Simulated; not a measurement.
Input:

Input:
```yaml
crystal:
  lattice:
    - [0.0, 3.1824273786, 3.1824273786]
    - [3.1824273786, 0.0, 3.1824273786]
    - [3.1824273786, 3.1824273786, 0.0]
  atoms:
    - { symbol: Si, position: [0.0, 0.0, 0.0] }
    - { symbol: Mg, position: [0.25, 0.25, 0.25] }
    - { symbol: Mg, position: [0.75, 0.75, 0.75] }
kpoints:
  mp_grid: { grid: [8, 8, 8] }
  band_path:
    path:
      - [[0.0, 0.0, 0.0], [0.5, 0.0, 0.5], [0.625, 0.25, 0.625]]  # Γ-X-U
      - [[0.375, 0.375, 0.75], [0.0, 0.0, 0.0], [0.5, 0.5, 0.5], [0.5, 0.25, 0.75], [0.5, 0.0, 0.5]]  # K-Γ-L-W-X
      - [VBM, CBM]
    npoints: 18
basis: { xc_grid: 2 }
hamiltonian:
  xc: pbe
  pseudopotentials: { kind: paw }
scf:
  n_extra_bands: 8
  convergence: { dr2_threshold: 0.0000000001 }
  occupations: { method: fixed }
checkpoint: { write: static.run }
output:
  forces: true
  stress: true
  eigenvalues: true
  cutoff_correction: 700 eV
  dos:
    e_range: [-15.0, 12.0]
    de: 0.05
    nscf_kmesh: { grid: [11, 11, 11] }
    projected: { site_lists: { cell: [Mg, Si] } }
```

Output (shortened):

```
Pseudopotential: Si, paw, valence charge 4
Pseudopotential: Mg, paw, valence charge 10
Functional definition: PBE
Crystal: 3 atoms, lattice volume = 64.462 Å³
Basis set: ecut = 420 eV, 1243 PW (Γ), exchange–correlation on 64×64×64 points (8 copies of the dense FFT grid, shifted against one another)
Bands: 20, of which v1, the nominal top of the filled ones, is band 12 counted from 1 (11 counted from 0)
Symmetry: 48 space group operations
Space group: Fm-3m (ITA 225), of the structure as read, at distance tolerance 4.0e-5 Å
k-points: 29 of 512
SCF iter   1: F=—  HF=-4483.899630 eV  |F-HF|=—  |Δ(HF+E_count)|=         —  Δρ=4.21e-3  dr2=3.04e-2  ethr=1.77e-3  ⟨swp⟩=5.0  Hψ=2472  notcnv=0  defer=159
preconditioner: auto → none
SCF iter   2: F=—  HF=-4483.889760 eV  |F-HF|=—  |Δ(HF+E_count)|=   9.87e-3  Δρ=1.03e-3  dr2=7.54e-4  ethr=1.26e-4  ⟨swp⟩=2.0  Hψ=927  notcnv=0  defer=169
SCF iter   3: F=—  HF=-4483.889861 eV  |F-HF|=—  |Δ(HF+E_count)|=   1.01e-4  Δρ=4.71e-4  dr2=1.70e-4  ethr=3.14e-6  ⟨swp⟩=1.8  Hψ=530  notcnv=0  defer=167
SCF iter   4: F=—  HF=-4483.889900 eV  |F-HF|=—  |Δ(HF+E_count)|=   3.88e-5  Δρ=1.88e-5  dr2=2.13e-7  ethr=7.09e-7  ⟨swp⟩=1.9  Hψ=530  notcnv=0  defer=123
SCF iter   5: F=—  HF=-4483.889892 eV  |F-HF|=—  |Δ(HF+E_count)|=   8.07e-6  Δρ=5.36e-6  dr2=1.44e-8  ethr=8.86e-10  ⟨swp⟩=3.1  Hψ=909  notcnv=0  defer=79
SCF iter   6: F=—  HF=-4483.889892 eV  |F-HF|=—  |Δ(HF+E_count)|=   1.30e-8  Δρ=6.41e-7  dr2=3.89e-10  ethr=5.99e-11  ⟨swp⟩=2.0  Hψ=617  notcnv=0  defer=79
SCF iter   7: F=-4483.889892 eV  HF=-4483.889892 eV  |F-HF|=9.09e-13  |Δ(HF+E_count)|=  4.73e-11  Δρ=1.15e-7  dr2=1.20e-11  ethr=1.00e-12  ⟨swp⟩=9.2  Hψ=2715  notcnv=0
SCF 1 converged in 7 iterations: F = -4483.889892 eV  dr2 = 1.20e-11
NSCF: frozen V_eff on 16 k-points
NSCF: frozen V_eff on 16 k-points
NSCF: frozen V_eff on 16 k-points
NSCF: frozen V_eff on 9 k-points
NSCF: frozen V_eff on 5 k-points
NSCF: frozen V_eff on 11 k-points
NSCF: frozen V_eff on 9 k-points
NSCF: frozen V_eff on 5 k-points
NSCF: frozen V_eff on 11 k-points
NSCF: frozen V_eff on 6 k-points
NSCF: frozen V_eff on 4 k-points
NSCF: frozen V_eff on 2 k-points
NSCF: frozen V_eff on 5 k-points
NSCF: frozen V_eff on 2 k-points
NSCF: frozen V_eff on 6 k-points
NSCF: frozen V_eff on 4 k-points
NSCF: frozen V_eff on 2 k-points
NSCF: frozen V_eff on 6 k-points
NSCF: frozen V_eff on 4 k-points
NSCF: frozen V_eff on 2 k-points
NSCF: frozen V_eff on 5 k-points
NSCF: frozen V_eff on 2 k-points
NSCF: frozen V_eff on 5 k-points
NSCF: frozen V_eff on 2 k-points
NSCF: frozen V_eff on 4 k-points
NSCF: frozen V_eff on 3 k-points
NSCF: frozen V_eff on 5 k-points
NSCF: frozen V_eff on 129 k-points
NSCF: frozen V_eff on 56 k-points
SCF converged after 7 iterations
Free energy (F): -4483.889892 eV
Harris-Foulkes:  -4483.889892 eV  (|F-HF|=9.09e-13)
Internal energy: -4483.889892 eV  (E = F + TS)
E sigma→0 (E₀):  -4483.889892 eV
Estimated correction to a cutoff of 700 eV: -0.000833 eV
Fermi energy:    5.828364 eV
--- Per-component energies (eV) ---
  E_band       = -705.399623
  E_kinetic    = 190.463647
  E_local      = -3404.825918  (includes V_loc(G=0)·N_el)
  E_nonlocal   = 216.875022
  E_hartree    = 1235.754767
  E_xc         = -112.626619
  E_vxc        = -120.878889  (∫ρ·V_xc dr)
  E_paw        = -1097.605305  (= ΣΔE_a)
  E_vpaw       = -58.543046  (= ΣTr[D̂ρ^β])
  E_aug_tail   = 0.000006  (compensation charges beyond the density's cutoff)
  E_ewald      = -1511.925493
  E_smearing   =  0.000000  (= −TS)
  E_closure    =  0.000000  (closes the sum)
  Σ components = -4483.889892   (vs F -4483.889892, Δ=0.00e0)
  [band-id]    e_kinetic+e_local+e_nonlocal+2·e_hartree+e_vxc+e_vpaw+e_augmentation_tail = -705.399642   (vs E_band -705.399623, Δ=-1.93e-5)
--- Forces (eV/Å), atoms counted from 1 ---
  atom   1  Si     0.00000000     0.00000000     0.00000000
  atom   2  Mg     0.00000000     0.00000000     0.00000000
  atom   3  Mg     0.00000000     0.00000000     0.00000000
  max |Σ_I F_I| component: 1.39e-16 eV/Å
--- Stress (GPa, compression-positive) ---
       -0.006877       0.000000       0.000000
        0.000000      -0.006877       0.000000
        0.000000       0.000000      -0.006877
  P = ⅓ Tr σ = -0.0069 GPa (-0.069 kbar)
--- Band table (eV; the first three rows and the last of 29) ---
  k-point 0: bands = ["-70.0912", "-70.0882", "-36.8505", "-36.8505", "-36.8505", "-36.8363", "-36.8363", "-36.8363", "-3.2516", "5.8284", "5.8284", "5.8284", "7.6680", "8.3951", "8.3951", "8.3951", "11.4655", "11.4655", "12.2519", "13.1098"]
  k-point 1: bands = ["-70.0910", "-70.0883", "-36.8500", "-36.8499", "-36.8499", "-36.8369", "-36.8369", "-36.8369", "-3.1118", "4.6836", "5.6752", "5.6752", "7.8525", "8.6663", "8.6663", "9.0982", "10.8743", "10.8743", "12.5512", "13.1461"]
  k-point 2: bands = ["-70.0907", "-70.0886", "-36.8486", "-36.8484", "-36.8484", "-36.8386", "-36.8384", "-36.8384", "-2.7144", "3.0554", "5.4015", "5.4015", "7.4705", "8.8437", "8.8437", "10.6310", "10.8597", "10.8597", "11.9904", "15.0153"]
  k-point 28: bands = ["-70.0897", "-70.0897", "-36.8533", "-36.8531", "-36.8436", "-36.8436", "-36.8342", "-36.8341", "-1.2348", "2.2518", "2.2518", "3.1978", "8.4956", "9.3795", "9.3795", "9.7189", "14.2351", "14.2351", "14.2578", "16.2117"]
```

Cost: about 13 core-seconds (a rough figure) on shared cores.

The PBE relaxation kept the symmetry of its start.

Potentials: the later of the program's two PAW sets.

The program is a plane-wave DFT code.
